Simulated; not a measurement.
HgTe:
Space group P3₂21 (No. 154); a = 4.740 Å, b = 4.740 Å, c = 10.403 Å, α = 90.00°, β = 90.00°, γ = 120.00°

```json
[
 {"atom": "Hg", "site": "3a", "symmetry": ".2.", "x": "0.6847", "y": "0.6847", "z": "0.0000"},
 {"atom": "Te", "site": "3b", "symmetry": ".2.", "x": "0.5116", "y": "0.5116", "z": "0.5000"}
]
```

Relaxed with PBE.

Decompose the optical modes at the zone centre into irreducible representations, and say which are infrared and Raman allowed.

Point group 32: Γ_opt = 2A1 + 3A2 + 5E. Infrared: A2, E. Raman: A1, E.

Assign frequencies (DFPT, plane-wave PAW PBE; without the LO–TO term).

A2 17, A1 28, E 30, E 48, A2 50, E 56, A1 105, E 113, E 162, A2 167 cm⁻¹.

Space group P3_221. The workflow started from a Materials Project entry (that database holds measured and hypothetical structures alike); the Crystallography Open Database copy checked does not list it. It is not the phase usual at ambient conditions (space group No. 216). The PBE relaxation kept the symmetry of its start; of distortions, only those at the zone centre were tested. Spin–orbit coupling is left out wherever it is not named.

Potentials: the later of the program's two PAW sets.
